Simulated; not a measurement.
Problem. Each is relaxed and computed with an electronic-structure code at the PBEsol level (PAW). Which is the only one with a gap?
A) TiSi2, Fddd (Ti on 8b, Si on 16f)
B) CaTiO3, R3c (Ca on 6a, Ti on 6a, O on 18b)
C) TiC2, P6/mmm (Ti on 1a, C on 2d)
D) TiSi, Pnma (Ti on 4c, Si on 4c)

Solution. B, CaTiO3, R3c (Ca on 6a, Ti on 6a, O on 18b). CaTiO3: gap 2.85 eV (indirect); TiSi2: metal; TiSi: metal; TiC2: metal. Typed or built starts, not in the databases checked: CaTiO3, R3c (Ca on 6a, Ti on 6a, O on 18b); TiC2, P6/mmm (Ti on 1a, C on 2d). Standing as an ambient phase not checked: TiSi, Pnma (Ti on 4c, Si on 4c). Began spin-polarised and lost the moments: CaTiO3, R3c (Ca on 6a, Ti on 6a, O on 18b). Unstable at this level: TiC2, P6/mmm (Ti on 1a, C on 2d). All cells were relaxed under the symmetry of their starts (and spin orders); stability against distortions was not tested throughout. Rows with no word on spin ran without spin polarisation.

Potentials: the earlier of the program's two PAW sets. The files were generated under PBE; for other functionals the program regenerates the frozen cores, and for LDA and PBEsol the local potential too.
